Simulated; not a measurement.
Crystals of one structure type (rock salt) and one family of elements, relaxed and computed with r²SCAN in a plane-wave PAW code.

| crystal | K_Hill (GPa) | G_Hill (GPa) |
|---|---|---|
| MgS | 79.8 | ? |
| SrO | 93.6 | 59.9 |
| BeS | 111 | 84.3 |
| CaO | 117 | 82.1 |
| MgO | 167 | 135 |

Task: Fit a straight line to ln G against ln K and predict the withheld value.

Result: Least squares on the 4 shown rows: ln G = 1.36 × ln K + (-2.044), with a scatter of 4.4 %. For MgS this gives 50.0. The run itself gave 57.5, a miss of 13.0 % of that, well beyond the scatter. MgS is softer than every fitted crystal, so this is an extrapolation from four points, and the scatter about the line understates its uncertainty.

Typed or built starts, not in the databases checked: BeS, rock salt (a hypothetical cell at ambient pressure, where BeS is stable as zinc blende). All cells were relaxed under the symmetry of their starts (and spin orders); stability against distortions was not tested throughout. Spin–orbit coupling is left out wherever it is not named.

Potentials: the earlier of the program's two PAW sets. The files were generated under PBE; for other functionals the program regenerates the frozen cores, and for LDA and PBEsol the local potential too.
